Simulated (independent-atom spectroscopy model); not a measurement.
## X-ray reflectivity of TiO₂ / Pd / Si

Calculated: specular X-ray reflectivity by Parratt recursion with Névot-Croce roughness and Henke factors; no beam divergence or background; θ is the grazing angle of incidence, not 2θ. Photon energy 6930.3 eV; layers from the top.

| layer | density (g/cm³) | thickness (nm) | roughness of its top (nm) |
| --- | --- | --- | --- |
| TiO₂ | 3.67 | 38.4 | 0.12 |
| Pd | 10.48 | 4.94 | 0.14 |
| Si | 2.33 | substrate | 0.77 |

(θ (°), log₁₀ R): (0.080, -0.01), (0.110, -0.02), (0.140, -0.03), (0.170, -0.04), (0.200, -0.05), (0.230, -0.06), (0.260, -0.08), (0.290, -0.13), (0.320, -0.36), (0.350, -0.54), (0.380, -0.83), (0.410, -0.89), (0.440, -0.62), (0.470, -1.22), (0.500, -0.96), (0.530, -0.80), (0.560, -1.19), (0.590, -1.33), (0.620, -1.04), (0.650, -1.21), (0.680, -1.70), (0.710, -1.48), (0.740, -1.37), (0.770, -1.70), (0.800, -2.17), (0.830, -1.82), (0.860, -1.80), (0.890, -2.27), (0.920, -2.83), (0.950, -2.31), (0.980, -2.31), (1.010, -2.89), (1.040, -4.32), (1.070, -3.00), (1.100, -2.89), (1.130, -3.13), (1.160, -3.60), (1.190, -4.31), (1.220, -3.38), (1.250, -3.01), (1.280, -3.11), (1.310, -4.01), (1.340, -3.53), (1.370, -2.96), (1.400, -2.98), (1.430, -3.55), (1.460, -3.60), (1.490, -3.03), (1.520, -2.99), (1.550, -3.44), (1.580, -3.79), (1.610, -3.20), (1.640, -3.10), (1.670, -3.46), (1.700, -4.11), (1.730, -3.48), (1.760, -3.28), (1.790, -3.53), (1.820, -4.41), (1.850, -3.91)

The reflectivity stays below one half from 0.32° on. Away from its ends the grid shows 13 minima deeper than 0.02 in log₁₀ R, and log₁₀ R is -3.9 at 1.85°. Above the critical angle this step would barely resolve the fastest fringes.
